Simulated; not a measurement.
RbGdSe₂ in space group R-3m (No. 166; Rb on 3a, Gd on 3b, Se on 6c) under volume change, DFT-r²SCAN with PAW potentials, shape and atoms relaxed at each volume.

```json
[
 {"V (Å³/atom)": "28.551", "E − E(relaxed) (meV/atom)": "36.0", "P (GPa)": "4.47", "gap on the k-mesh (eV)": "1.81"},
 {"V (Å³/atom)": "29.492", "E − E(relaxed) (meV/atom)": "15.1", "P (GPa)": "2.72", "gap on the k-mesh (eV)": "1.90"},
 {"V (Å³/atom)": "30.434", "E − E(relaxed) (meV/atom)": "3.6", "P (GPa)": "1.25", "gap on the k-mesh (eV)": "1.98"},
 {"V (Å³/atom)": "31.375", "E − E(relaxed) (meV/atom)": "0.0", "P (GPa)": "0.00", "gap on the k-mesh (eV)": "2.05"},
 {"V (Å³/atom)": "32.316", "E − E(relaxed) (meV/atom)": "[?]", "P (GPa)": "[?]", "gap on the k-mesh (eV)": "[?]"},
 {"V (Å³/atom)": "33.257", "E − E(relaxed) (meV/atom)": "[?]", "P (GPa)": "[?]", "gap on the k-mesh (eV)": "[?]"},
 {"V (Å³/atom)": "34.199", "E − E(relaxed) (meV/atom)": "25.6", "P (GPa)": "-2.69", "gap on the k-mesh (eV)": "2.22"}
]
```

Question: What belongs in the gaps?

Answer: 
- 32.316, E − E(relaxed) (meV/atom): 3.2
- 32.316, P (GPa): -1.05
- 32.316, gap on the k-mesh (eV): 2.12
- 33.257, E − E(relaxed) (meV/atom): 12.0
- 33.257, P (GPa): -1.94
- 33.257, gap on the k-mesh (eV): 2.17

Question: What does a third-order Birch–Murnaghan fit give for V₀, B₀ and B′?

Answer: V₀ = 31.38 Å³/atom, B₀ = 38.1 GPa, B′ = 4.6.

Question: How does the gap respond to pressure near equilibrium?

Answer: dE_g/d ln V ≈ 2.2 eV, so dE_g/dP = −(dE_g/d ln V)/B₀ ≈ -59 meV/GPa (for the gap sampled on this mesh).

The first step of the workflow began from a Materials Project structure, measured or hypothetical; the Crystallography Open Database files this formula in space group No. 166, but the cells were not matched. Its standing as an ambient phase is unchecked. Symmetry was held in the r²SCAN relaxation; whether a distortion lowers the energy is not shown. Magnetic state: ferromagnetic throughout, which is not the lowest order found. Of 4 collinear orders compared on coarse meshes, two antiferromagnetic ones came out very slightly lower in energy, with a wider gap (2.37 eV, against 2.10 eV for the ferromagnet there), so the gaps above belong to the ferromagnetic order. Caveat: open 4f shells can settle in a state that is not the lowest. Other orbital occupations within this spin state were not tried. No Hubbard U is applied. Scalar-relativistic: spin–orbit coupling is off unless named, which matters more the heavier the elements.

Potentials: the later of the program's two PAW sets.
